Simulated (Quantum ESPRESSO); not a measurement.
Field gradients of MgH4(ClO)2 from PBE PAW (JTH datasets; density from pw.x of a modified build of Quantum ESPRESSO, gradients reconstructed from it by a script), 30 Ha, k-mesh 4×4×6 through Γ:

```
MgCl2H4O2
1.0
    4.02557    -4.24077     0.00000
    4.02557     4.24077     0.00000
   -0.96167     0.00000     3.57600
Mg H Cl O
1 4 2 2
Direct
  0.00000   0.00000   0.00000
  0.59904   0.22006   0.85112
  0.40096   0.77994   0.14888
  0.77994   0.40096   0.14888
  0.22006   0.59904   0.85112
  0.77324   0.77324   0.38251
  0.22676   0.22676   0.61749
  0.76362   0.23638   0.00000
  0.23638   0.76362   0.00000
```
The cell was made here from a computed Materials Project entry: O8 and its equivalents moved by 0.04 Å along (0.00, -1.00, 0.00), space group kept. The parent is MgH4(ClO)2 in C2/m; whether this form has been observed was not checked. Stability against distortions was not tested.

Vzz is the sum of three terms, each taken along its main axis: the smooth valence density, the ions (nucleus and frozen core) with the augmentation charges of all other spheres, and the all-electron minus smooth density in the atom's own sphere. The split hangs on the datasets.  Cores are frozen. Against all-electron runs on small test molecules, this scheme's |Vzz| missed by −3 to +1 % on H, −3 to −9 % on Cl, −2 to +6 % on O. Mg had no test against all-electron runs. Where η passes 0.9 the sign of Vzz means little.

```json
[
 {"site": "Mg (atom 1)", "smooth valence density": "-0.170", "ions and other spheres": "0.152", "own sphere": "(withheld)", "Vzz (a.u.)": "(withheld)"},
 {"site": "H (atoms 2, 3, 4, 5)", "smooth valence density": "-1.449", "ions and other spheres": "1.752", "own sphere": "(withheld)", "Vzz (a.u.)": "(withheld)"},
 {"site": "O (atoms 8, 9)", "smooth valence density": "-0.021", "ions and other spheres": "-0.363", "own sphere": "(withheld)", "Vzz (a.u.)": "(withheld)"}
]
```

What belongs in the gaps?


- Mg (atom 1), own sphere: -0.277
- Mg (atom 1), Vzz (a.u.): -0.294
- H (atoms 2, 3, 4, 5), own sphere: -0.004
- H (atoms 2, 3, 4, 5), Vzz (a.u.): 0.299
- O (atoms 8, 9), own sphere: -1.250
- O (atoms 8, 9), Vzz (a.u.): -1.634
